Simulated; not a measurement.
MgSe (wurtzite, P6_3mc) under volume change, DFT-HSE06 with PAW potentials, shape and atoms free to relax at each volume within loose thresholds (0.01 eV/Å, 0.05 GPa). Only the smallest and largest cells changed shape; the five between keep the c/a and atomic positions of the relaxed cell, so the gaps at the two ends include a change of shape as well as of volume.

```
V (Å³/atom)  E − E(relaxed) (meV/atom)  P (GPa)  gap on the k-mesh (eV)
-----------  -------------------------  -------  ----------------------
24.007                            38.0     5.55                    4.04
24.798                            16.0     3.42                    3.91
25.590                             3.8     1.58                    3.76
26.381                             0.0    -0.01                    3.61
27.173                             3.5    -1.36                    3.47
27.964                            13.2    -2.53                    3.34
28.755                            28.2    -3.54                    3.23
```

Problem. What does a third-order Birch–Murnaghan fit give for V₀, B₀ and B′?

Solution. V₀ = 26.38 Å³/atom, B₀ = 48.8 GPa, B′ = 4.0.

Problem. Estimate the gap's pressure coefficient from its mean slope against ln V over all seven volumes and the equilibrium bulk modulus B₀.

Solution. A straight line through all seven gaps gives dE_g/d ln V ≈ -4.6 eV (the points next to equilibrium alone are slightly steeper), so with B₀ from the fit dE_g/dP = −(dE_g/d ln V)/B₀ ≈ 94 meV/GPa (for the gap sampled on this mesh).

The cell is a constructed one: a structure type filled with these elements; the Crystallography Open Database copy checked does not list it. COD files the formula under space group No. 225, so this cell is another polymorph or a model. Its standing as an ambient phase is unchecked. The HSE06 relaxation kept the symmetry of its start; whether a distortion lowers the energy is not shown. Scalar-relativistic: spin–orbit coupling is off unless named, which matters more the heavier the elements.

Potentials: the later of the program's two PAW sets.
